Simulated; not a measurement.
Al$_{3}$BC$_{3}$ in space group P6_3cm (No. 185; Pearson symbol hP42) at seven volumes, DFT-PBEsol with PAW potentials, shape and atoms relaxed at each. One row is withheld.

| V (Å³/atom) | P (GPa) |
|---|---|
| 10.364 | 17.32 |
| 10.706 | 10.71 |
| 11.047 | 4.97 |
| 11.389 | 0.00 |
| 11.731 | -4.31 |
| 12.072 | -8.02 |
| 12.414 | ? |

Q: Fit the shown pressures and predict the withheld one.

A: Third-order Birch–Murnaghan: P = (3/2)B₀(x^(7/2) − x^(5/2))[1 + (3/4)(B′ − 4)(x − 1)] with x = (V₀/V)^(2/3). Least squares on the six rows gives V₀ = 11.389 Å³/atom, B₀ = 153.9 GPa, B′ = 3.76. At V = 12.414, x = 0.9442 and P = -11.28 GPa. The run itself gave -11.24 GPa.

The first step of the workflow began from a Materials Project structure, measured or hypothetical; the Crystallography Open Database copy checked does not list it. Whether it is the stable phase at ambient conditions was not checked. Symmetry was held in the PBEsol relaxation; whether a distortion lowers the energy is not shown.

Potentials: the earlier of the program's two PAW sets. The files were generated under PBE; for other functionals the program regenerates the frozen cores, and for LDA and PBEsol the local potential too.
